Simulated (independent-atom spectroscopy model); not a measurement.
X-ray reflectivity of La / In₂O₃ / Rh / SiO₂

Model calculation of the specular X-ray reflectivity by Parratt recursion with Névot-Croce roughness and Henke factors; no beam divergence or background; θ is the grazing angle of incidence, not 2θ. Photon energy 10000 eV; layers from the top.

```csv
layer,density (g/cm³),thickness (nm),roughness of its top (nm)
La,6.01,2.36,0.3
In₂O₃,6.59,3.57,0.24
Rh,11.44,45,0.26
SiO₂,2.2,substrate,0.24
```

| θ (°) | log₁₀ R |
| --- | --- |
| 0.07 | -0.02 |
| 0.09 | -0.03 |
| 0.11 | -0.03 |
| 0.13 | -0.04 |
| 0.15 | -0.05 |
| 0.17 | -0.06 |
| 0.19 | -0.07 |
| 0.21 | -0.08 |
| 0.23 | -0.09 |
| 0.25 | -0.10 |
| 0.27 | -0.12 |
| 0.29 | -0.14 |
| 0.31 | -0.17 |
| 0.33 | -0.22 |
| 0.35 | -0.31 |
| 0.37 | -0.66 |
| 0.39 | -1.30 |
| 0.41 | -1.68 |
| 0.43 | -2.16 |
| 0.45 | -2.30 |
| 0.47 | -1.74 |
| 0.49 | -3.17 |
| 0.51 | -1.76 |
| 0.53 | -1.86 |
| 0.55 | -2.58 |
| 0.57 | -1.72 |
| 0.59 | -2.06 |
| 0.61 | -2.47 |
| 0.63 | -1.83 |
| 0.65 | -2.20 |
| 0.67 | -2.73 |
| 0.69 | -2.03 |
| 0.71 | -2.31 |
| 0.73 | -3.38 |
| 0.75 | -2.33 |
| 0.77 | -2.45 |
| 0.79 | -4.34 |
| 0.81 | -2.79 |
| 0.83 | -2.68 |
| 0.85 | -3.46 |

The reflectivity stays below one half from 0.35° on. Away from its ends the grid shows 7 minima deeper than 0.02 in log₁₀ R, and log₁₀ R is -3.5 at 0.85°. Above the critical angle this step would barely resolve the fastest fringes.
